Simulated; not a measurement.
An elastic tensor (GPa, Voigt order, standard axes) from LDA in a plane-wave PAW code:

```
      1     2     3     4     5     6
-  ----  ----  ----  ----  ----  ----
1  66.9  28.3  23.2  -0.1   0.0   0.0
2  28.3  66.9  23.2   0.1   0.0   0.0
3  23.2  23.2  72.9   0.0   0.0   0.0
4  -0.1   0.1   0.0  20.3   0.0   0.0
5   0.0   0.0   0.0   0.0  20.3  -0.1
6   0.0   0.0   0.0   0.0  -0.1  19.3
```

Which of these materials gives this?
(A) TiS2, CdI2 type
(B) BaTiO3, R3m (Ba on 3a, Ti on 3a, O on 9b)
(C) La2O3, La2O3 or Ni2Al3 type
(D) Mg, 9R (Sm type)

D, Mg, 9R (Sm type)

Space group R-3m (9R (Sm type)). The workflow started from a Materials Project entry (that database holds measured and hypothetical structures alike); the Crystallography Open Database copy checked does not list it. It is not the phase usual at ambient conditions (space group No. 194). The cell was relaxed with LDA under the symmetry of its start; its stability against distortions is not shown here. As this level gives no gap, shear constants depend on the k-mesh and smearing (Fermi–Dirac, 0.1 eV here).

Potentials: the earlier of the program's two PAW sets. The files were generated under PBE; for other functionals the program regenerates the frozen cores, and for LDA and PBEsol the local potential too.
